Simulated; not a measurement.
Zr (bcc (W type), Im-3m) under volume change, r²SCAN+D4 in a plane-wave PAW code, scaled uniformly.

```json
[
 {"V (Å³/atom)": "20.807", "E − E(relaxed) (meV/atom)": "57.4", "P (GPa)": "9.42"},
 {"V (Å³/atom)": "21.493", "E − E(relaxed) (meV/atom)": "24.6", "P (GPa)": "5.96"},
 {"V (Å³/atom)": "22.179", "E − E(relaxed) (meV/atom)": "…", "P (GPa)": "…"},
 {"V (Å³/atom)": "22.864", "E − E(relaxed) (meV/atom)": "0.0", "P (GPa)": "0.00"},
 {"V (Å³/atom)": "23.550", "E − E(relaxed) (meV/atom)": "5.5", "P (GPa)": "-2.54"},
 {"V (Å³/atom)": "24.236", "E − E(relaxed) (meV/atom)": "…", "P (GPa)": "…"},
 {"V (Å³/atom)": "24.922", "E − E(relaxed) (meV/atom)": "46.2", "P (GPa)": "-6.80"}
]
```

### Question
What belongs in the gaps?

### Answer

- 24.236, E − E(relaxed) (meV/atom): 21.3
- 24.236, P (GPa): -4.80
- 22.179, E − E(relaxed) (meV/atom): 6.0
- 22.179, P (GPa): 2.83

### Question
What does a third-order Birch–Murnaghan fit give for V₀, B₀ and B′?

### Answer
V₀ = 22.87 Å³/atom, B₀ = 88.8 GPa, B′ = 2.6.

This is a known high-temperature phase of the composition, computed here at zero pressure and temperature. Symmetry was held in the r²SCAN+D4 relaxation. At this level the phase is mechanically unstable. No spin polarisation was allowed. The pairwise dispersion correction was not fitted to metals. Scalar-relativistic: spin–orbit coupling is off unless named, which matters more the heavier the elements.

Potentials: the later of the program's two PAW sets.
